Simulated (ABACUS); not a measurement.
# Relaxation of the atoms of the (001) slab of PbSe (cut from a parent of space group no. 225; 8 atoms in the cell) at several settings

```yaml
crystal:
  lattice:
    - [4.37109, 0.00000, 0.00000]
    - [-4.37109, 4.37109, 0.00000]
    - [0.00000, 0.00000, 21.27250]
  atoms:
    - { symbol: Pb, position: [0.00000, 0.00000, 0.42735] }
    - { symbol: Pb, position: [0.00000, 0.50000, 0.28205] }
    - { symbol: Pb, position: [0.00000, 0.00000, 0.71795] }
    - { symbol: Pb, position: [0.00000, 0.50000, 0.57264] }
    - { symbol: Se, position: [0.00000, 0.50000, 0.42735] }
    - { symbol: Se, position: [0.00000, 0.00000, 0.28205] }
    - { symbol: Se, position: [0.00000, 0.50000, 0.71795] }
    - { symbol: Se, position: [0.00000, 0.00000, 0.57264] }
```

Base: PBE, numerical atomic orbitals DZP (confined pseudo-atomic orbitals with Gaussian additions; energy shift 0.01 Ry), PseudoDojo 0.5 standard norm-conserving PBE (tails mended) pseudopotentials in ABACUS 3.10.1. Its settings: basis = DZP numerical atomic orbitals, energy shift 0.01 Ry; KPT = Gamma 6 6 1 0 0 0; basis_type = lcao; ecutwfc = 100 Ry; smearing_method = gaussian; smearing_sigma = 0.00734986 Ry; potentials = PseudoDojo 0.5 standard norm-conserving PBE (tails mended); symmetry = 1; ks_solver = genelpa; scf_nmax = 100; scf_thr = 1.0e-07; mixing_type = pulay.

Each line gives the change from the base single point and the result:

- atoms moved at random; calculation: scf → relax; relax_method: default → cg; relax_nmax: default → 40; force_thr_ev: default → 0.1 eV/Å: pressure averaged over the cell with its vacuum -0.08 GPa; largest force (vector length) 0.047 eV/Å; relaxation steps 5; free energy against the base single point -22.3 meV/atom.
- calculation: scf → relax; relax_method: default → cg; relax_nmax: default → 40; force_thr_ev: default → 0.02 eV/Å: pressure averaged over the cell with its vacuum -0.12 GPa; largest force (vector length) 0.011 eV/Å; relaxation steps 11; free energy against the base single point -22.6 meV/atom.
- atoms moved at random; calculation: scf → relax; relax_method: default → cg; relax_nmax: default → 40; force_thr_ev: default → 0.005 eV/Å: pressure averaged over the cell with its vacuum -0.11 GPa; largest force (vector length) 0.006 eV/Å; relaxation steps 14; free energy against the base single point -22.6 meV/atom.

Spin-orbit coupling is left out, which matters for bands and gaps with elements this heavy. The atom-centred basis is finite, which shifts total energies, gaps and forces against plane waves. No dipole correction was used; where the two faces of such a cut differ, images can couple through a dipole. The bare cut can leave dangling bonds, and the run has no spin polarisation, so a lower magnetic or reconstructed surface may exist.

The atomic orbitals were generated for these runs; they are not ABACUS's published sets and were checked against plane waves on a few crystals only.

“Tails mended”: in these copies of the files the far tail of each local potential was reset to the Coulomb form.
